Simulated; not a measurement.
## Quadrupolar parameters in Ba3CdSi2O8

The cell is a Materials Project structure (computed, not necessarily an observed phase).

```yaml
crystal:
  lattice:
    - [5.81296, 0.00000, 0.00000]
    - [-2.90648, 5.03417, 0.00000]
    - [0.00000, 0.00000, 7.46558]
  atoms:
    - { symbol: Ba, position: [0.33333, 0.66667, 0.67292] }
    - { symbol: Ba, position: [0.66667, 0.33333, 0.32708] }
    - { symbol: Ba, position: [0.00000, 0.00000, 0.00000] }
    - { symbol: Cd, position: [0.00000, 0.00000, 0.50000] }
    - { symbol: Si, position: [0.33333, 0.66667, 0.22351] }
    - { symbol: Si, position: [0.66667, 0.33333, 0.77649] }
    - { symbol: O, position: [0.33333, 0.66667, 0.00709] }
    - { symbol: O, position: [0.66667, 0.33333, 0.99291] }
    - { symbol: O, position: [0.17961, 0.82039, 0.30572] }
    - { symbol: O, position: [0.82039, 0.17961, 0.69428] }
    - { symbol: O, position: [0.17961, 0.35922, 0.30572] }
    - { symbol: O, position: [0.82039, 0.64078, 0.69428] }
    - { symbol: O, position: [0.64078, 0.82039, 0.30572] }
    - { symbol: O, position: [0.35922, 0.17961, 0.69428] }
```

Sites (sets of like atoms) are named by element and the number of their first atom in this list.

Computed with an electronic-structure code: DFT, r2SCAN, plane waves and PAW (field gradients read without the response of the frozen cores, which leaves them typically 4 to 6 % off), scalar-relativistic, 500 eV cutoff, Γ-centred 5×5×3 k-points, Fermi–Dirac smearing 0.02 eV.

C_Q = eQV_zz/h, which is 24.18 MHz for Q = 1 b and V_zz = 10²¹ V/m²; η = (V_xx − V_yy)/V_zz.

¹³⁵Ba: I = 3/2, Q = 153.0 mb; 17O: I = 5/2, Q = -25.58 mb. Nuclear quadrupole moments: year-2017 set (Pyykkö).

```csv
site,atoms (order as listed),first shell,V_zz (10²¹ V/m²),η,C_Q (MHz)
Ba1,"1, 2",1 O at 2.49 Å; also 9 O at 2.91–3.15 Å,-2.89,0.00,-10.7
Ba3,3,12 O at 2.91–3.36 Å,-10.35,0.00,-38.3
Cd,4,6 O at 2.32 Å,-2.33,0.00,–
Si,"5, 6",4 O at 1.62–1.67 Å,-2.23,0.00,–
O7,"7, 8",1 Si at 1.62 Å; also 1 Ba at 2.49 Å,3.80,0.00,-2.35
O9,"9, 10, 11, 12, 13, 14","1 Si at 1.67 Å; also 1 Cd at 2.32 Å, 4 Ba at 2.91–3.15 Å",6.10,0.05,-3.77
```

An axis of threefold or higher order runs through Ba1, Ba3, Cd, Si and O7, so V_zz lies along it and η is zero. At O9 V_zz points along its bond to Si (within 10°).

Cd, Si have no stable isotope with a ground-state quadrupole moment in the table, so no C_Q is given.

The largest force is 0.4 eV/Å, so the atoms aren't at the calculated equilibrium and relaxing them would move these values. Without spin–orbit coupling (the program notes it for Ba and Cd) the gradients can shift by some per cent, and by up to a factor of two, as the program warns.

The run took 16 s of wall time (16 s of CPU time) and 1.1 GiB at its peak, on 1 thread of AMD EPYC 9R14 (Zen 4) (x86_64; 16 cores open to the job, memory cap 3.0 GiB, no GPU), a shared host with a load of 0.2 a core.
